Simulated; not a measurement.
## Profile along the Be–Be line in Be (bcc, W type)

Be (bcc, W type)

```xyz
1
Lattice="-1.2307 1.2307 1.2307 1.2307 -1.2307 1.2307 1.2307 1.2307 -1.2307" Properties=species:S:1:pos:R:3 pbc="T T T"
Be     0.0000     0.0000     0.0000
```

Fields along a shortest Be–Be line of a {211} plane (2.13 Å), from Be to Be, interpolated on the slice's grid (step about 0.1 Å). The numbers are results of LDA (plane waves to 420 eV, PAW, scalar-relativistic), not measurements. k mesh 26×26×26. Inside the PAW spheres the values are not all-electron values, and peaks at nuclei hang on which shells count as valence. Be was relaxed with its symmetry unable to fall. This structure of Be comes from the Materials Project and wasn't matched to a measured cell, so whether it has been observed is unchecked; the measured ambient cells at hand have space group No. 194.

| distance from Be (Å) | valence electron density (e/Å³) | electron localisation function |
|---|---|---|
| 0.00 | 0.06 | x |
| 0.21 | 0.11 | x |
| 0.43 | 0.22 | 0.04 |
| 0.64 | 0.28 | 0.28 |
| 0.85 | 0.28 | 0.52 |
| 1.06 | 0.28 | 0.59 |
| 1.28 | 0.28 | 0.52 |
| 1.49 | 0.28 | 0.28 |
| 1.70 | 0.22 | 0.04 |
| 1.92 | 0.11 | x |
| 2.13 | 0.06 | x |

x: too close to a nucleus for the ELF to mean much.

Density on the Be–Be line (2.13 Å) at its midpoint: 0.28 e/Å³. ELF at that point: 0.6. ELF maximum in the middle third of the Be–Be line: 0.59, 1.1 Å from Be.
